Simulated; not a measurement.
### Question
GeI2 (CdI2 type, space group No. 164) is relaxed with plane-wave PAW LDA. What lattice parameters of the conventional cell result?

### Answer
a = 4.147 Å, c = 6.645 Å.

### Question
Give the free coordinates with the occupied sites.

### Answer
In one choice of origin and axes:

```tsv
atom	site	symmetry	x	y	z
Ge	1a	-3m.	0.0000	0.0000	0.0000
I	2d	3m.	0.3333	0.6667	0.2596
```

### Question
Is it a metal or does it have a gap at this level?

### Answer
A gap of 1.73 eV.

Space group P-3m1 (CdI2 type). The workflow started from an entry of the Crystallography Open Database (COD), which files this formula under 2 space groups. Whether it is the stable phase at ambient conditions was not checked. Symmetry was held in the LDA relaxation; its stability against distortions is not shown here. A crystal of weakly bound layers computed without a dispersion correction: the cell and the soft elastic constants depend strongly on that. Scalar-relativistic: spin–orbit coupling is off unless named, which matters more the heavier the elements.

Potentials: the later of the program's two PAW sets.
